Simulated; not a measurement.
# Is this Si₂Bi₂Te stable against decomposition?

Method: DFT PBE, scalar-relativistic, plane waves, PAW. All cells share a 420 eV cutoff and Γ-centred k meshes spaced at most about 0.3 Å⁻¹ (about 0.25 or finer for metals, 2π included). No spin polarisation.

Energies over the elements count from the elements' standard structures at the same level, with no fitted energy shifts.

All energies are static (0 K, no zero-point motion). Spin–orbit coupling, which can matter for Bi and Te, is left out. The reference form of Te is held partly by dispersion forces, which this level lacks.

The competitors are the elements and 8 reference phases of this chemical system (from databases or known types: Bi2Te, Bi2Te3, Bi4Te3, Bi8Te9, BiTe, BiTe3, SiTe, SiTe2), relaxed at the same level; other known phases may be missing.

The candidate was reached from: YbMn2Ge2 type (I4/mmm).

```cif
data_structure
_symmetry_space_group_name_H-M 'I4/mmm'
_symmetry_Int_Tables_number 139
_cell_length_a 3.8598
_cell_length_b 3.8598
_cell_length_c 17.2441
_cell_angle_alpha 90.000
_cell_angle_beta 90.000
_cell_angle_gamma 90.000
_cell_volume 256.90
loop_
_atom_site_label
_atom_site_type_symbol
_atom_site_symmetry_multiplicity
_atom_site_Wyckoff_symbol
_atom_site_fract_x
_atom_site_fract_y
_atom_site_fract_z
_atom_site_occupancy
Si1 Si 4 d 0.00000 0.50000 0.25000 1
Bi1 Bi 4 e 0.50000 0.50000 0.11430 1
Te1 Te 2 a 0.00000 0.00000 0.00000 1
```

The lowest competing mixture at this composition:

```csv
phase,space group,source,share of atoms,ΔE_f (eV/atom)
Si,-,element,0.4000,-0.0007
Bi,-,element,0.1333,-0.0015
Bi4Te3,R-3m (No. 166),COD,0.4667,-0.174
```

The lowest database cells of Si (-0.0007) and Bi (-0.0015) lie slightly below the reference, hence the non-zero entries.

Problem. What are the hull's energy here, the candidate's formation energy and its margin?

Solution. The hull lies at -0.082 eV/atom, the weighted sum of the last column. The candidate has 0.291 eV/atom, which is 0.37 eV/atom above it. The candidate matches no cell in the subsets of the Crystallography Open Database and the Materials Project at hand. A phase this far over the hull is unlikely to be made.
